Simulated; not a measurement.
Input file for the unnamed code:

Unnamed-code input:
```yaml
crystal:
  lattice:
    - [5.6696947615, 0.0, 0.0]
    - [0.0, 4.2274128277, 0.0]
    - [0.0, 0.0, 8.2882052989]
  atoms:
    - { symbol: In, position: [0.8229827488, 0.25, 0.6005207658] }
    - { symbol: In, position: [0.1770172512, 0.75, 0.3994792342] }
    - { symbol: In, position: [0.6770172512, 0.75, 0.1005207658] }
    - { symbol: In, position: [0.3229827488, 0.25, 0.8994792342] }
    - { symbol: Pd, position: [0.9307848765, 0.25, 0.2702929911] }
    - { symbol: Pd, position: [0.0692151235, 0.75, 0.7297070089] }
    - { symbol: Pd, position: [0.5692151235, 0.75, 0.7702929911] }
    - { symbol: Pd, position: [0.4307848765, 0.25, 0.2297070089] }
    - { symbol: Pd, position: [0.6570979664, 0.75, 0.428180132] }
    - { symbol: Pd, position: [0.3429020336, 0.25, 0.571819868] }
    - { symbol: Pd, position: [0.8429020336, 0.25, 0.928180132] }
    - { symbol: Pd, position: [0.1570979664, 0.75, 0.071819868] }
kpoints:
  mp_grid: { grid: [7, 10, 5] }
  band_path:
    path:
      - [[0.0, 0.0, 0.0], [0.5, 0.0, 0.0], [0.5, 0.5, 0.0], [0.0, 0.5, 0.0], [0.0, 0.0, 0.0], [0.0, 0.0, 0.5], [0.5, 0.0, 0.5], [0.5, 0.5, 0.5], [0.0, 0.5, 0.5], [0.0, 0.0, 0.5]]  # Γ-X-S-Y-Γ-Z-U-R-T-Z
      - [[0.5, 0.0, 0.0], [0.5, 0.0, 0.5]]  # X-U
      - [[0.0, 0.5, 0.0], [0.0, 0.5, 0.5]]  # Y-T
      - [[0.5, 0.5, 0.0], [0.5, 0.5, 0.5]]  # S-R
    npoints: 9
hamiltonian:
  xc: r2scan
  pseudopotentials: { paw: { folder: ./paw }, kind: paw }
scf:
  n_extra_bands: 24
  convergence: { dr2_threshold: 0.0000000001 }
  occupations: { method: gaussian, width: 0.1 }
checkpoint: { write: metal.run }
output:
  forces: true
  stress: true
  eigenvalues: true
  cutoff_correction: 700 eV
  dos:
    e_range: [-15.0, 12.0]
    de: 0.05
    nscf_kmesh: { grid: [11, 15, 8] }
    projected: { site_lists: { cell: [In, Pd] } }
```

Output (shortened):

```
Pseudopotentials: kind: paw
Pseudopotential: In, paw, valence charge 13
Pseudopotential: Pd, paw, valence charge 18
Functional definition: r2SCAN
Crystal: 12 atoms, lattice volume = 198.653 Å³
Basis set: ecut = 500 eV, 5037 PW (Γ), exchange–correlation on 180×128×256 points (64 copies of the dense FFT grid, shifted against one another)
Bands: 122, of which v1, the nominal top of the filled ones, is band 98 counted from 1 (97 counted from 0)
Symmetry: 8 space group operations
Space group: Pnma (ITA 62), of the structure as read, at distance tolerance 5.8e-5 Å
k-points: 72 of 350
PAW frozen core: In, regenerated for the run's functional
PAW frozen core: Pd, regenerated for the run's functional
Initial density: superposition of atomic densities (chi_scale 0.1, normalization cell, long waves kept (reshape's long-wave potential 0.00 eV rms))
Initial wavefunctions: pseudopotential atomic-orbital guess
Eigensolver: davidson
Functional: x = r2scan, c = r2scan; τ floored in thin density (d = 2e-4 eV/Å³)
SCF iter   1: F=—  HF=-78354.709868 eV  |F-HF|=—  |Δ(HF+E_count)|=         —  Δρ=1.65e-1  dr2=7.27e1  dr2_τ=1.60e0  ethr=3.10e-3  ⟨swp⟩=5.0  Hψ=31303  notcnv=0  defer=291
all-band conjugate gradients solve this SCF's bands
preconditioner: auto → Kerker (q_TF=auto, 2.722 Å⁻¹)
SCF iter   2: F=—  HF=-78339.566674 eV  |F-HF|=—  |Δ(HF+E_count)|=    1.51e1  Δρ=3.57e-2  dr2=2.48e0  dr2_τ=1.08e0  ethr=3.10e-3  ⟨swp⟩=3.0  Hψ=18176  notcnv=0  defer=1207
SCF iter   3: F=—  HF=-78340.391654 eV  |F-HF|=—  |Δ(HF+E_count)|=   8.25e-1  Δρ=1.93e-2  dr2=8.06e-1  dr2_τ=2.02e-2  ethr=1.26e-3  ⟨swp⟩=2.0  Hψ=10605  notcnv=0  defer=1223
SCF iter   4: F=—  HF=-78340.476298 eV  |F-HF|=—  |Δ(HF+E_count)|=   8.46e-2  Δρ=5.76e-3  dr2=5.46e-2  dr2_τ=4.25e-3  ethr=4.11e-4  ⟨swp⟩=2.2  Hψ=11394  notcnv=0  defer=1223
SCF iter   5: F=—  HF=-78340.480701 eV  |F-HF|=—  |Δ(HF+E_count)|=   4.40e-3  Δρ=2.81e-3  dr2=1.99e-2  dr2_τ=1.77e-3  ethr=2.79e-5  ⟨swp⟩=2.0  Hψ=15148  notcnv=0  defer=1216
SCF iter   6: F=—  HF=-78340.480956 eV  |F-HF|=—  |Δ(HF+E_count)|=   2.55e-4  Δρ=1.27e-3  dr2=4.11e-3  dr2_τ=1.54e-4  ethr=1.02e-5  ⟨swp⟩=2.0  Hψ=10875  notcnv=0  defer=1216
SCF iter   7: F=—  HF=-78340.480771 eV  |F-HF|=—  |Δ(HF+E_count)|=   1.85e-4  Δρ=2.29e-4  dr2=1.75e-4  dr2_τ=3.96e-6  ethr=2.10e-6  ⟨swp⟩=2.0  Hψ=10887  notcnv=0  defer=1216
SCF iter   8: F=—  HF=-78340.480898 eV  |F-HF|=—  |Δ(HF+E_count)|=   1.27e-4  Δρ=2.11e-4  dr2=1.06e-4  dr2_τ=3.80e-6  ethr=8.92e-8  ⟨swp⟩=2.0  Hψ=12346  notcnv=0  defer=1216
SCF iter  13: F=-78340.481057 eV  HF=-78340.481057 eV  |F-HF|=1.16e-10  |Δ(HF+E_count)|=  9.31e-10  Δρ=2.11e-7  dr2=9.24e-11  dr2_τ=2.08e-12  ethr=1.00e-12  ⟨swp⟩=11.5  Hψ=46642  notcnv=0
SCF 1 converged in 13 iterations: F = -78340.481057 eV  dr2 = 9.24e-11
NSCF: frozen V_eff on 112 k-points
NSCF: frozen V_eff on 240 k-points
SCF converged after 13 iterations
Free energy (F): -78340.481057 eV
Harris-Foulkes:  -78340.481057 eV  (|F-HF|=1.16e-10)
Internal energy: -78340.455575 eV  (E = F + TS)
E sigma→0 (E₀):  -78340.468316 eV
Entropy (-TS):   -0.025482 eV (-2.123 meV/atom)
Estimated correction to a cutoff of 700 eV: -0.040988 eV
Fermi energy:    17.292143 eV
--- Per-component energies (eV) ---
  E_band       = -1352.067323
  E_kinetic    = 4495.362306
  E_local      = -19482.992237  (includes V_loc(G=0)·N_el)
  E_nonlocal   = 4284.163489
  E_hartree    = 7934.067689
  E_xc         = -1571.984201
  E_vxc        = -1904.262229  (∫ρ·V_xc dr)
  E_paw        = -47614.041899  (= ΣΔE_a)
  E_vpaw       = -4753.845146  (= ΣTr[D̂ρ^β])
  E_aug_tail   = 0.000906  (compensation charges beyond the density's cutoff)
  E_vtau       = 141.370258  (kinetic-family band-sum trace: ∫τ·v_τ [+ j·A + Jᵃ·Aᵃ] dr)
  E_ewald      = -26385.277159
  E_core_change = 0.245533  (= ΣΔE_core)
  E_smearing   = -0.025482  (= −TS)
  E_closure    =  0.000000  (closes the sum)
  Σ components = -78340.481057   (vs F -78340.481057, Δ=0.00e0)
  [band-id]    e_kinetic+e_local+e_nonlocal+2·e_hartree+e_vxc+e_vpaw+e_augmentation_tail+e_vtau = -1352.067277   (vs E_band -1352.067323, Δ=4.59e-5)
--- Forces (eV/Å), atoms counted from 1 ---
  atom   1  In     0.00020720     0.00000000     0.00000347
  atom   2  In    -0.00020720     0.00000000    -0.00000347
  atom   3  In    -0.00020720     0.00000000     0.00000347
  atom   4  In     0.00020720     0.00000000    -0.00000347
  atom   5  Pd     0.00006906     0.00000000    -0.00040161
  atom   6  Pd    -0.00006906     0.00000000     0.00040161
  atom   7  Pd    -0.00006906     0.00000000    -0.00040161
  atom   8  Pd     0.00006906     0.00000000     0.00040161
  atom   9  Pd    -0.00014604     0.00000000     0.00010230
  atom  10  Pd     0.00014604     0.00000000    -0.00010230
  atom  11  Pd     0.00014604     0.00000000     0.00010230
  atom  12  Pd    -0.00014604     0.00000000    -0.00010230
  max |Σ_I F_I| component: 7.81e-18 eV/Å
--- Stress (GPa, compression-positive) ---
       -0.001258       0.000000       0.000000
        0.000000       0.003861       0.000000
        0.000000       0.000000      -0.002106
  P = ⅓ Tr σ = 0.0002 GPa (0.002 kbar)
  The stress holds the Pulay correction. Without it, at fixed plane waves, as pw.x and ABINIT print it: P = -0.1529 GPa
  The stress includes an estimate of the error left by incomplete SCF convergence (largest component  0.0000 GPa …
--- Band table (eV; the first three rows and the last of 72) ---
  k-point 0: bands = ["-69.2926", "-69.2914", "-69.2859", "-69.2857", "-69.1912", "-69.1903", "-69.1793", "-69.1792", "-34.2737", "-34.2734", "-34.2667", "-34.2606", "-34.2528", "-34.2334", "-34.2307", "-34.2209", "-34.2195", "-34.1967", "-34.1833", "-34.1823", "-34.1794", "-34.1570", "-34.1444", "-34.1426", "-34.1270", "-34.1213", "-34.1078", "-34.1063", "-34.0885", "-34.0627", "-33.9836", "-33.9823", "2.2552", "2.2701", "2.2766", "2.2812", "2.3003", "2.3065", "2.3248", "2.3298", "2.3454", "2.3717", "2.3805", "2.3879", "2.3907", "2.4042", "2.4297", "2.4331", "2.4453", "2.5207", "2.5235", "2.5305", "7.8454", "9.7723", "10.0901", "11.3839", "12.1524", "12.6392", "12.6814", "12.7263", "13.0193", "13.1360", "13.2330", "13.2607", "13.2639", "13.3604", "13.4337", "13.5048", "13.5752", "13.5887", "13.6412", "13.8080", "14.1882", "14.5387", "14.6475", "14.6531", "14.7592", "14.7997", "14.9297", "14.9753", "14.9772", "15.0516", "15.1381", "15.2837", "15.3464", "15.4145", "15.4547", "15.5725", "15.7063", "15.7307", "15.7831", "15.9780", "16.1258", "16.4076", "16.4215", "16.8151", "16.9942", "17.1952", "17.2488", "18.0797", "18.3631", "19.1588", "20.4820", "21.2733", "22.0336", "22.2899", "22.3723", "22.5410", "23.8837", "24.1101", "24.7581", "24.9133", "25.5248", "25.6414", "26.1635", "26.2371", "26.8978", "26.8984", "26.9678", "26.9812", "27.6591", "28.0084"]
  k-point 1: bands = ["-69.2925", "-69.2915", "-69.2859", "-69.2857", "-69.1911", "-69.1904", "-69.1793", "-69.1792", "-34.2739", "-34.2737", "-34.2656", "-34.2605", "-34.2513", "-34.2337", "-34.2318", "-34.2306", "-34.2093", "-34.1956", "-34.1852", "-34.1840", "-34.1767", "-34.1586", "-34.1443", "-34.1430", "-34.1262", "-34.1217", "-34.1089", "-34.1069", "-34.0847", "-34.0645", "-33.9835", "-33.9824", "2.2559", "2.2705", "2.2758", "2.2777", "2.2994", "2.3083", "2.3281", "2.3314", "2.3440", "2.3773", "2.3871", "2.3883", "2.3905", "2.3948", "2.4182", "2.4299", "2.4619", "2.5159", "2.5242", "2.5298", "7.9456", "9.2815", "10.5177", "11.3494", "12.2060", "12.6556", "12.7291", "12.8243", "12.8918", "13.1894", "13.2045", "13.2283", "13.2869", "13.3495", "13.4000", "13.4294", "13.5413", "13.6043", "13.6423", "13.8725", "14.0621", "14.3719", "14.4005", "14.6564", "14.7834", "14.8991", "14.9123", "14.9590", "15.1502", "15.1608", "15.2221", "15.2764", "15.3470", "15.4965", "15.5217", "15.5332", "15.6775", "15.7602", "15.8196", "16.0748", "16.1327", "16.2046", "16.4120", "16.7270", "17.0511", "17.1967", "17.7490", "17.9884", "18.6361", "19.1698", "19.2810", "20.9283", "22.0776", "22.3058", "23.0190", "23.3424", "23.9571", "24.1144", "24.4784", "24.7375", "25.4963", "25.6957", "26.1523", "26.3394", "26.3620", "26.7717", "26.8203", "27.3162", "27.6646", "28.1771"]
  k-point 2: bands = ["-69.2922", "-69.2918", "-69.2858", "-69.2858", "-69.1909", "-69.1906", "-69.1792", "-69.1792", "-34.2742", "-34.2741", "-34.2631", "-34.2611", "-34.2468", "-34.2397", "-34.2340", "-34.2335", "-34.1992", "-34.1925", "-34.1908", "-34.1881", "-34.1703", "-34.1634", "-34.1442", "-34.1438", "-34.1245", "-34.1228", "-34.1094", "-34.1083", "-34.0772", "-34.0697", "-33.9832", "-33.9828", "2.2599", "2.2684", "2.2718", "2.2738", "2.3010", "2.3054", "2.3355", "2.3403", "2.3456", "2.3710", "2.3891", "2.3892", "2.3900", "2.3965", "2.4124", "2.4212", "2.4835", "2.5025", "2.5259", "2.5281", "8.2393", "8.7024", "10.9391", "11.2148", "12.3654", "12.5769", "12.8510", "12.8631", "12.9768", "13.0485", "13.0910", "13.1878", "13.2946", "13.3215", "13.3904", "13.3911", "13.6146", "13.6221", "13.6482", "13.7988", "14.1260", "14.1301", "14.1585", "14.4429", "14.8753", "14.8758", "14.9149", "15.0874", "15.2415", "15.2660", "15.2970", "15.3479", "15.4457", "15.4548", "15.5916", "15.6052", "15.6845", "15.7004", "15.8070", "15.8862", "16.2953", "16.3734", "16.6875", "16.7339", "16.8093", "17.4973", "17.8211", "17.8811", "18.6685", "19.0605", "19.2497", "19.7500", "22.1161", "22.1519", "23.7648", "23.9007", "24.2306", "24.4067", "24.6281", "24.8726", "25.2059", "25.8843", "25.9288", "26.1998", "26.3517", "26.5595", "26.7929", "26.7980", "27.3504", "27.6731"]
  k-point 71: bands = ["-69.2886", "-69.2886", "-69.2886", "-69.2886", "-69.1866", "-69.1866", "-69.1839", "-69.1839", "-34.2721", "-34.2721", "-34.2715", "-34.2715", "-34.2426", "-34.2426", "-34.2394", "-34.2394", "-34.1939", "-34.1939", "-34.1899", "-34.1899", "-34.1450", "-34.1450", "-34.1361", "-34.1361", "-34.1231", "-34.1231", "-34.1173", "-34.1173", "-34.0444", "-34.0444", "-34.0273", "-34.0273", "2.3017", "2.3017", "2.3051", "2.3051", "2.3363", "2.3363", "2.3447", "2.3447", "2.3886", "2.3886", "2.3919", "2.3919", "2.4150", "2.4150", "2.4200", "2.4200", "2.4925", "2.4925", "2.5034", "2.5034", "10.6314", "10.6314", "10.7370", "10.7370", "12.1079", "12.1079", "12.3725", "12.3725", "13.3258", "13.3258", "13.3887", "13.3887", "13.5385", "13.5385", "13.6790", "13.6790", "13.8309", "13.8309", "13.9036", "13.9036", "14.0383", "14.0383", "14.2441", "14.2441", "14.3244", "14.3244", "14.5928", "14.5928", "14.8772", "14.8772", "14.9510", "14.9510", "15.1247", "15.1247", "15.2727", "15.2727", "15.4999", "15.4999", "15.5730", "15.5730", "15.6885", "15.6885", "15.7808", "15.7808", "16.9933", "16.9933", "17.0877", "17.0877", "18.6482", "18.6482", "19.6080", "19.6080", "21.3862", "21.3862", "21.7065", "21.7065", "24.2695", "24.2695", "24.9865", "24.9865", "26.3810", "26.3810", "27.0950", "27.0950", "27.8622", "27.8622", "28.5918", "28.5918", "29.0019", "29.0019"]
  band table: 122 of 122 bands, residual norms ≤ 1.0e-3 eV
```

Cost: roughly 13 core-minutes on shared cores.

The first step of the workflow began from a Materials Project structure, measured or hypothetical; the Crystallography Open Database copy checked does not list it. Whether it is the stable phase at ambient conditions was not checked. The r²SCAN relaxation kept the symmetry of its start; its stability against distortions is not shown here. No spin polarisation was allowed. Axis ratios of metals converge slowly with the k-mesh, so a and c are less sure than the volume. Scalar-relativistic: spin–orbit coupling is off unless named, which matters more the heavier the elements.

Potentials: the earlier of the program's two PAW sets. The files were generated under PBE; for other functionals the program regenerates the frozen cores, and for LDA and PBEsol the local potential too.

The unnamed code is a plane-wave DFT program.
